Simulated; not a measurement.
CmF₃ in the BiF3-type structure

Method: PBE+U (U_eff = 4 eV on Cm 5f), scalar-relativistic; collinear spin; PAW, 420 eV, 8×8×8 k-mesh, Gaussian smearing of 0.05 eV; PAW files: the program's generated set soft_2.

```
Cm F
1.0
     0.00000    2.89224    2.89224
     2.89224    0.00000    2.89224
     2.89224    2.89224    0.00000
Cm F
1 3
Direct
  0.00000 0.00000 0.00000
  0.50000 0.50000 0.50000
  0.25000 0.25000 0.25000
  0.75000 0.75000 0.75000
```

This is a trial structure made by placing the elements on a prototype's sites, so it needn't be the stable form.

The geometry is fixed. Moments are started on Cm in several ways. q is the propagation vector of an order in a doubled cell, in units of this cell's reciprocal vectors; doubled cells take an equivalent mesh or are counted from a ferromagnetic run in the same cell, unless said otherwise. Energies count from the first row, the state in which the cell was relaxed.

The starts:
- ferromagnetic
- no spin polarisation
- antiparallel, q = (0, 0, 1/2)
- antiparallel, q = (0, 1/2, 1/2)

**Question.** Which start ends lowest?

**Answer.** None is resolved: all magnetic starts end within 0.2 meV/atom of each other.

```
                          start  largest typed moment (μB)  ΔE (meV/atom)  gap on the mesh (eV)  P (GPa)  final spin moments (μB)
                  ferromagnetic                      7.26*            0.0                  5.35      0.0                  Cm 6.60
           no spin polarisation                       0.00         1956.2                 metal     -5.3                     none
  antiparallel, q = (0, 0, 1/2)                      7.00*           -0.1                  5.55      0.0           Cm 6.60, -6.60
antiparallel, q = (0, 1/2, 1/2)                      7.00*           -0.2                  5.41      0.0           Cm 6.60, -6.60
```

A star marks runs that didn't start from the typed moments alone: they went on from the state of an earlier run.

The row without spin polarisation prices the pairing of the open shell's electrons, in one of several fillings that the shell can take under U, not a magnetic ordering energy.

Only orders that fit these small cells were tried, so the real crystal's order may be another.

Hund's first rule gives Cm³⁺ with 7 f electrons 7 unpaired spins, a spin moment of 7 μB; the run has 6.60 μB on Cm (atomic spheres) and 7.08 f electrons on orthogonalised orbitals. The moment is close to the ion's, so in this run the shell is localised and nearly fully polarised.

Spin–orbit coupling, which matters for such heavy elements, is left out. Site moments are of spin, integrated over atomic spheres.

The open shells may stand above their lowest state.

Time and hardware: 6 of the runs behind this (inputs of 4 to 8 atoms) took 4.7 to 35 s of wall time each (median 11 s), on 2 threads (processor not recorded). The program was a development build.
